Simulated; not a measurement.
NiSb$_{2}$:
```
CELL_PARAMETERS angstrom
      6.40112     0.00000     0.00000
      0.00000     6.40112     0.00000
      0.00000     0.00000    26.00000
ATOMIC_POSITIONS crystal
  Ni 0.00000 0.00000 0.50000
  Ni 0.50000 0.50000 0.50000
  Sb 0.15094 0.65094 0.50000
  Sb 0.84906 0.34906 0.50000
  Sb 0.65094 0.84906 0.50000
  Sb 0.34906 0.15094 0.50000
```
Free-standing layer in the xy plane with vacuum along z and no interaction between images.

Relaxed with r²SCAN+D4.

Q: Tabulate the total density of states from plane-wave PAW r²SCAN+D4.

A: States/eV per cell of 6 atoms, means over 0.25 eV bins, energy of the bin centre from the Fermi level.

```
E (eV)  total
------  -----
-7.85    3.57
-7.60    0.00
-7.35    0.00
-7.10    0.00
-6.85    0.00
-6.60    0.00
-6.35    0.00
-6.10    0.00
-5.85    0.00
-5.60    0.00
-5.35    0.00
-5.10    0.00
-4.85    2.63
-4.60    4.19
-4.35    3.22
-4.10    3.63
-3.85    2.37
-3.60    1.18
-3.35    1.73
-3.10    2.22
-2.85    6.49
-2.60    7.92
-2.35   13.01
-2.10    9.41
-1.85    9.39
-1.60   11.50
-1.35   11.52
-1.10   13.36
-0.85   12.47
-0.60    4.38
-0.35    3.14
-0.10    4.32
0.15     1.04
0.40     1.80
0.65     2.64
0.90     3.93
1.15     5.28
1.40     5.90
1.65     2.71
1.90     1.54
2.15     0.96
2.40     0.85
2.65     0.93
2.90     1.68
3.15     0.68
3.40     0.47
3.65     1.59
3.90     3.09
4.15     4.27
4.40     4.47
4.65     5.09
```

Space group P4/mbm (planar pentagonal (Cairo)-type). The layer was typed in or built on a layer type; whether it exists free-standing was not checked. It is flat by the symmetry kept. The cell was relaxed with r²SCAN+D4 under the symmetry of its start; whether a distortion lowers the energy is not shown. The run is not spin-polarised. Spin–orbit coupling is left out wherever it is not named.

Potentials: the later of the program's two PAW sets.
